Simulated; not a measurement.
HgF2 (fluorite, space group No. 225) at seven volumes, DFT-PBE with PAW potentials, scaled uniformly. One row is withheld.

```csv
V (Å³/atom),P (GPa),gap on the k-mesh (eV)
13.635,10.26,0.94
14.085,?,?
14.534,2.83,0.94
14.984,0.00,0.93
15.433,-2.35,0.93
15.883,-4.32,0.89
16.332,-5.95,0.84
```

**Question.** Fit the shown pressures and predict the withheld one.

**Answer.** P = (3/2)B₀(x^(7/2) − x^(5/2))[1 + (3/4)(B′ − 4)(x − 1)] with x = (V₀/V)^(2/3). Least squares on the six rows gives V₀ = 14.984 Å³/atom, B₀ = 85.8 GPa, B′ = 5.02. At V = 14.085, x = 1.0421 and P = 6.20 GPa. The run itself gave 6.21 GPa.

**Question.** Do the same for the gap.

**Answer.** A parabola in y = ln(V/V₀) gives E_g = 0.94 + (-0.5)y + (-6)y² eV; at y = -0.0619 that is 0.95 eV. The run gave 0.94 eV.

Space group Fm-3m (fluorite). The workflow started from an entry of the Crystallography Open Database (COD). Whether it is the stable phase at ambient conditions was not checked. Symmetry was held in the PBE relaxation; whether a distortion lowers the energy is not shown. Scalar-relativistic: spin–orbit coupling is off unless named, which matters more the heavier the elements.

Potentials: the later of the program's two PAW sets.
